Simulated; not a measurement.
Input:

Input:
```yaml
crystal:
  lattice:
    - [0.0, 2.02671994, 2.02671994]
    - [2.02671994, 0.0, 2.02671994]
    - [2.02671994, 2.02671994, 0.0]
  atoms:
    - { symbol: Ag, position: [0.0, 0.0, 0.0] }
kpoints:
  mp_grid: { grid: [17, 17, 17] }
basis: { xc_grid: 2 }
hamiltonian:
  xc: pbesol
  pseudopotentials: { paw: { folder: ./paw }, kind: paw }
scf:
  occupations: { method: gaussian, width: 0.1 }
relax:
  f_tol: 0.002
  max_steps: 60
  cell: { stress_tol: 0.015 }
output: { eigenvalues: true }
```

Output (shortened):

```
Pseudopotential: Ag, paw, valence charge 19
Functional definition: PBEsol
Crystal: 1 atoms, lattice volume = 16.650 Å³
Basis set: ecut = 420 eV, 331 PW (Γ), exchange–correlation on 40×40×40 points (8 copies of the dense FFT grid, shifted against one another)
Bands: 14, of which v1, the nominal top of the filled ones, is band 10 counted from 1 (9 counted from 0)
Symmetry: 48 space group operations
Space group: Fm-3m (ITA 225), of the structure as read, at distance tolerance 2.6e-5 Å
k-points: 165 of 4913
SCF iter   1: F=—  HF=-7522.648852 eV  |F-HF|=—  |Δ(HF+E_count)|=         —  Δρ=8.42e-2  dr2=1.24e0  ethr=3.10e-3  ⟨swp⟩=4.8  Hψ=11476  notcnv=0
preconditioner: auto → none
SCF iter   2: F=—  HF=-7522.343786 eV  |F-HF|=—  |Δ(HF+E_count)|=   3.05e-1  Δρ=2.84e-2  dr2=1.43e-1  ethr=3.10e-3  ⟨swp⟩=2.7  Hψ=5071  notcnv=0  defer=58
SCF iter   3: F=—  HF=-7522.301147 eV  |F-HF|=—  |Δ(HF+E_count)|=   4.26e-2  Δρ=6.85e-3  dr2=4.52e-3  ethr=7.50e-4  ⟨swp⟩=2.5  Hψ=3693  notcnv=0  defer=58
SCF iter   4: F=—  HF=-7522.301732 eV  |F-HF|=—  |Δ(HF+E_count)|=   5.85e-4  Δρ=1.55e-3  dr2=3.25e-4  ethr=2.38e-5  ⟨swp⟩=2.6  Hψ=4282  notcnv=0  defer=58
SCF iter   5: F=—  HF=-7522.301724 eV  |F-HF|=—  |Δ(HF+E_count)|=   7.87e-6  Δρ=3.13e-5  dr2=3.88e-8  ethr=1.71e-6  ⟨swp⟩=2.6  Hψ=3746  notcnv=0  defer=58
SCF iter   6: F=—  HF=-7522.301727 eV  |F-HF|=—  |Δ(HF+E_count)|=   2.69e-6  Δρ=9.08e-6  dr2=1.38e-8  ethr=2.04e-10  ⟨swp⟩=3.8  Hψ=9032  notcnv=0
SCF iter   7: F=-7522.301727 eV  HF=-7522.301727 eV  |F-HF|=6.64e-11  |Δ(HF+E_count)|=   2.16e-9  Δρ=8.03e-7  dr2=1.08e-10  ethr=7.24e-11  ⟨swp⟩=2.0  Hψ=6936  notcnv=0
SCF 1 converged in 7 iterations: F = -7522.301727 eV  dr2 = 1.08e-10
relax step   1: F+E_penalty+E_count = -7522.30172686 eV  Δ(F+E_penalty+E_count) = +0.000e0 eV  max|allowed force component| = 0.000e0 eV/Å  Δτ_max = 0.0000 Å  P = +0.009 GPa  Ω = 16.650 Å³  (7 SCF iters, dr2 threshold 1.00e-7 eV, accepted)
Crystal: 1 atoms, lattice volume = 16.650 Å³
iter 1 solved again at ethr=3.75e-7 eV; its pass at ethr=3.10e-3 eV (dr2=7.13e-5 eV) is discarded
SCF iter   1: F=—  HF=-7522.301721 eV  |F-HF|=—  |Δ(HF+E_count)|=         —  Δρ=9.74e-7  dr2=8.79e-11  ethr=3.75e-7  ⟨swp⟩=2.1  Hψ=16725  notcnv=0
preconditioner: auto → none
SCF iter   2: F=—  HF=-7522.301727 eV  |F-HF|=—  |Δ(HF+E_count)|=   5.60e-6  Δρ=6.41e-7  dr2=2.50e-11  ethr=4.63e-13 (applied; sched 1.00e-12)  ⟨swp⟩=3.0  Hψ=5425  notcnv=0
SCF iter   3: F=—  HF=-7522.301727 eV  |F-HF|=—  |Δ(HF+E_count)|=  6.37e-12  Δρ=3.49e-7  dr2=6.02e-12  ethr=1.31e-13 (applied; sched 1.00e-12)  ⟨swp⟩=2.1  Hψ=3257  notcnv=0
SCF iter   4: F=—  HF=-7522.301727 eV  |F-HF|=—  |Δ(HF+E_count)|=  3.64e-12  Δρ=2.45e-7  dr2=2.32e-12  ethr=3.17e-14 (applied; sched 1.00e-12)  ⟨swp⟩=1.0  Hψ=2310  notcnv=0
SCF iter   5: F=-7522.301727 eV  HF=-7522.301727 eV  |F-HF|=9.09e-13  |Δ(HF+E_count)|=  1.82e-12  Δρ=8.35e-8  dr2=2.37e-13  ethr=1.00e-12  ⟨swp⟩=4.0  Hψ=6983  notcnv=0
SCF 2 converged in 5 iterations: F = -7522.301727 eV  dr2 = 2.37e-13
relax step   2: F+E_penalty+E_count = -7522.30172686 eV  Δ(F+E_penalty+E_count) = -5.457e-11 eV  max|allowed force component| = 0.000e0 eV/Å  Δτ_max = 0.0000 Å  P = +0.009 GPa  Ω = 16.650 Å³  stress off target by 9.26e-3 GPa  SCF on the basis re-selected at …
basis re-selected at this cell: Δ(F+E_penalty+E_count) = -5.457e-11 eV, ΔP = +0.000 GPa vs the last step
SCF converged after 5 iterations
Stability not checked: this state was not tested for a lower state beside it, because too few of the mixer's solves of this state at the end of the SCF gave a …
Free energy (F): -7522.301727 eV
Harris-Foulkes:  -7522.301727 eV  (|F-HF|=9.09e-13)
Internal energy: -7522.299340 eV  (E = F + TS)
E sigma→0 (E₀):  -7522.300534 eV
Entropy (-TS):   -0.002387 eV (-2.387 meV/atom)
Fermi energy:    17.687865 eV
--- Per-component energies (eV) ---
  E_band       = -229.986622
  E_kinetic    = 467.612474
  E_local      = -2046.504088  (includes V_loc(G=0)·N_el)
  E_nonlocal   = 34.484316
  E_hartree    = 1007.447826
  E_xc         = -158.193959
  E_vxc        = -201.071913  (∫ρ·V_xc dr)
  E_paw        = -3887.575858  (= ΣΔE_a)
  E_vpaw       = -499.403426  (= ΣTr[D̂ρ^β])
  E_aug_tail   = 0.000352  (compensation charges beyond the density's cutoff)
  E_ewald      = -2939.893144
  E_core_change = 0.322740  (= ΣΔE_core)
  E_smearing   = -0.002387  (= −TS)
  E_closure    = 0.000000  (closes the sum)
  Σ components = -7522.301727   (vs F -7522.301727, Δ=0.00e0)
  [band-id]    e_kinetic+e_local+e_nonlocal+2·e_hartree+e_vxc+e_vpaw+e_augmentation_tail = -229.986632   (vs E_band -229.986622, Δ=-9.35e-6)
--- Forces (eV/Å), atoms counted from 1 ---
  atom   1  Ag     0.00000000     0.00000000     0.00000000
  max |Σ_I F_I| component: 0.0 eV/Å
--- Stress (GPa, compression-positive) ---
        0.009256       0.000000       0.000000
        0.000000       0.009256       0.000000
        0.000000       0.000000       0.009256
  P = ⅓ Tr σ = 0.0093 GPa (0.093 kbar)
--- Band table (eV; the first three rows and the last of 165) ---
  k-point 0: bands = ["-74.3323", "-37.7275", "-37.7275", "-37.7275", "9.5706", "12.7520", "12.7520", "12.7520", "13.8491", "13.8491", "33.4765", "37.1686", "37.1686", "37.1686"]
  k-point 1: bands = ["-74.3317", "-37.7337", "-37.7284", "-37.7284", "9.6814", "12.7249", "12.7837", "12.7837", "13.8366", "13.8366", "33.5119", "36.2788", "37.2271", "37.2271"]
  k-point 2: bands = ["-74.3298", "-37.7513", "-37.7311", "-37.7311", "10.0003", "12.6632", "12.8647", "12.8647", "13.8137", "13.8137", "33.2666", "34.8102", "37.3730", "37.3730"]
  k-point 164: bands = ["-74.3065", "-37.8542", "-37.8432", "-37.7966", "11.8125", "12.3105", "12.5853", "13.8611", "14.8782", "22.7155", "24.0270", "25.0113", "26.1783", "39.8107"]
--- Relaxed structure (1 steps of the walk, 1 accepted, 1 SCFs on fresh bases) ---
  F+E_penalty+E_count = -7522.30172686 eV   max|allowed force component| = 0.000e0 eV/Å   (the final SCF, on the basis selected at the relaxed cell)
  cell:  # Å, volume = 16.6499 Å³
    - [0.0, 2.02671994, 2.02671994]
    - [2.02671994, 0.0, 2.02671994]
    - [2.02671994, 2.02671994, 0.0]
  atoms:
    - { symbol: Ag, position: [0.0, 0.0, 0.0] }
```

Cost: about 3 core-seconds (a rough figure) on shared cores.

The PBEsol relaxation kept the symmetry of its start. The run is not spin-polarised. Scalar-relativistic: spin–orbit coupling is off unless named, which matters more the heavier the elements.

Potentials: the earlier of the program's two PAW sets. The files were generated under PBE; for other functionals the program regenerates the frozen cores, and for LDA and PBEsol the local potential too.

The program is a plane-wave DFT code.
